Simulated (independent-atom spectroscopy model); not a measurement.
X-ray reflectivity of Ni / GaN

Calculated: specular X-ray reflectivity by Parratt recursion with Névot-Croce roughness and Henke factors; no beam divergence or background; θ is the grazing angle of incidence, not 2θ. Photon energy 8047.8 eV; layers from the top.

```csv
layer,density (g/cm³),thickness (nm),roughness of its top (nm)
Ni,8.46,42.4,0.3
GaN,6.15,substrate,0.28
```

(θ (°), log₁₀ R): (0.070, 0.00), (0.090, 0.00), (0.110, -0.01), (0.130, -0.01), (0.150, -0.01), (0.170, -0.01), (0.190, -0.01), (0.210, -0.01), (0.230, -0.01), (0.250, -0.02), (0.270, -0.02), (0.290, -0.02), (0.310, -0.02), (0.330, -0.03), (0.350, -0.04), (0.370, -0.06), (0.390, -0.16), (0.410, -0.55), (0.430, -0.76), (0.450, -1.05), (0.470, -0.92), (0.490, -1.35), (0.510, -1.44), (0.530, -1.26), (0.550, -1.49), (0.570, -1.88), (0.590, -1.68), (0.610, -1.60), (0.630, -1.85), (0.650, -2.18), (0.670, -2.00), (0.690, -1.88), (0.710, -2.05), (0.730, -2.40), (0.750, -2.35), (0.770, -2.15), (0.790, -2.20), (0.810, -2.48), (0.830, -2.69), (0.850, -2.48), (0.870, -2.37), (0.890, -2.51), (0.910, -2.83), (0.930, -2.86), (0.950, -2.63), (0.970, -2.60), (0.990, -2.79), (1.010, -3.09), (1.030, -3.00), (1.050, -2.80), (1.070, -2.81), (1.090, -3.04), (1.110, -3.30), (1.130, -3.15), (1.150, -2.97), (1.170, -3.00), (1.190, -3.25), (1.210, -3.48), (1.230, -3.30), (1.250, -3.13)

The reflectivity stays below one half from 0.41° on. Away from its ends the grid shows 10 minima deeper than 0.02 in log₁₀ R, and log₁₀ R is -3.1 at 1.25°.
